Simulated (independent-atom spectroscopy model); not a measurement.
Calculated for a thin film: kinematic factor at the mean atomic weight, Rutherford cross section in the laboratory frame with L'Ecuyer screening, area = atoms × cross section. Energy loss, isotope splitting and nuclear resonances are left out, resolution is ideal, and atoms about as light as the ion give no peak. Conditions: 0.1 MeV ¹H ions, scattering angle 160°.

Q: Which composition gives this spectrum?

```
energy (keV)  relative intensity
        88.5                21.6
        95.8                42.9
        97.5               100.0
```

In this model the signal per atom, relative to the largest, is 0.0720 for the peak at 88.5, 0.429 for the peak at 95.8, 1.00 for the peak at 97.5.

A. Eu₅Zr₃S₁₂
B. EuZrS₃
C. Eu₂Zr₃S₄
D. Eu₂Zr₂S₃

A: B. Assignments: 88.5 S, 95.8 Zr, 97.5 Eu. Intensity over signal per atom gives S 21.6/0.0720 ≈ 300, Zr 42.9/0.429 ≈ 100, Eu 100.0/1.00 ≈ 100, in the ratio 3 : 1 : 1.
